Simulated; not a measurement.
## Computed energy over volume and axial ratio: MoSe2 (2H-MoS2 type, space group P6_3/mmc)

MoSe$_{2}$ (2H-MoS2 type, space group P6_3/mmc)

```
CELL_PARAMETERS angstrom
      3.30541     0.00000     0.00000
     -1.65270     2.86257     0.00000
      0.00000     0.00000    13.09573
ATOMIC_POSITIONS crystal
  Mo 0.33333 0.66667 0.25000
  Mo 0.66667 0.33333 0.75000
  Se 0.33333 0.66667 0.62344
  Se 0.66667 0.33333 0.12344
  Se 0.66667 0.33333 0.37656
  Se 0.33333 0.66667 0.87656
```

The relaxed cell is deformed in two ways at once: its volume V is scaled, and at that volume it is stretched along z (the c axis of the conventional cell) so that c/a changes. Fractional atomic positions are held.

Level of theory: r2SCAN+rVV10 (plane waves to 500 eV, PAW, scalar-relativistic). k mesh 11×11×3 (Γ-centred), Fermi-Dirac smearing 0.05 eV. The energy includes the smearing's −TS. Compression counts positive. As the atoms are clamped, bonds stretch with the cell, which overstates energies and stresses. MoSe2 is run without spin polarisation. MoSe2 was relaxed with its symmetry unable to fall. The zero of ΔE is the relaxed starting cell.

ΔE (kJ/mol of atoms), with V/V₀ across and (c/a)/(c/a)₀ down:

```csv
(c/a)/(c/a)₀ \ V/V₀,0.960,0.973,0.987,1.000,1.013,1.027,1.040
0.920,6.49,5.46,4.77,4.40,4.32,4.51,4.96
0.947,3.74,2.80,2.20,1.91,1.91,2.18,2.71
0.973,2.07,1.21,0.68,0.46,0.54,0.89,1.48
1.000,1.39,0.60,0.15,0.00,0.14,0.55,1.21
1.027,1.65,0.92,0.53,0.45,0.64,1.11,1.82
1.053,2.78,2.11,1.77,1.74,1.99,2.50,3.26
1.080,4.72,4.11,3.82,3.83,4.12,4.68,5.47
```

σxx (GPa), with V/V₀ across and (c/a)/(c/a)₀ down:

```csv
(c/a)/(c/a)₀ \ V/V₀,0.960,0.973,0.987,1.000,1.013,1.027,1.040
0.920,2.5,0.6,-1.2,-2.9,-4.4,-5.8,-7.2
0.947,3.5,1.5,-0.3,-1.9,-3.5,-4.9,-6.3
0.973,4.5,2.5,0.7,-1.0,-2.5,-4.0,-5.4
1.000,5.5,3.5,1.7,0.0,-1.6,-3.1,-4.4
1.027,6.5,4.6,2.7,1.0,-0.6,-2.1,-3.5
1.053,7.6,5.6,3.8,2.0,0.4,-1.1,-2.5
1.080,8.7,6.7,4.8,3.1,1.5,-0.1,-1.5
```

Key numbers:

The modulus against c/a change at fixed volume, (3/4V)·∂²E/∂(ln c/a)² (fit, atoms clamped) comes out as 77 GPa, an upper bound as the atoms could relax. Lowest place on the grid: V/V₀ = 1.000, (c/a)/(c/a)₀ = 1.000 (0.0 meV/atom). Highest place on the grid: V/V₀ = 0.960, (c/a)/(c/a)₀ = 0.920 (67.3 meV/atom).

(A scan under strain: stresses follow from slopes of the energy per volume, elastic moduli from its curvatures.)
